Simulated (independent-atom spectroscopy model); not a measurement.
Ion backscattering of MgCu₆S₆

Material: MgCu₆S₆, density 4.514 g/cm³ (from a DFT-relaxed cell). Simulated ion backscattering from a thin film (Rutherford cross sections with L'Ecuyer screening, mean atomic weights, no energy loss or resonances); ideal resolution, and atoms about as light as the ion give no peak.

Input settings:

```yaml
task: "rbs"
elements: ["Mg", "Cu", "S"]
counts: [1, 6, 6]
density: 4.514   # g/cm^3
ion: "He"
ion_energy: 2.0   # MeV
scattering_angle: 160   # deg
```

Conditions: 2 MeV ⁴He ions, scattering angle 160°.

```
energy (keV)  assignment  relative intensity  kinematic factor  cross section (b/sr)
        1049          Mg                 2.7            0.5247                 0.188
        1229           S                29.8            0.6145                 0.342
        1566          Cu               100.0            0.7830                  1.14
```

Q: How do the shares of the listed intensity compare with the atomic fractions?

A: Cu: 75.4 % of the intensity, 46.2 % of the atoms; S: 22.5 % of the intensity, 46.2 % of the atoms; Mg: 2.1 % of the intensity, 7.7 % of the atoms. The Rutherford cross section grows roughly as Z².
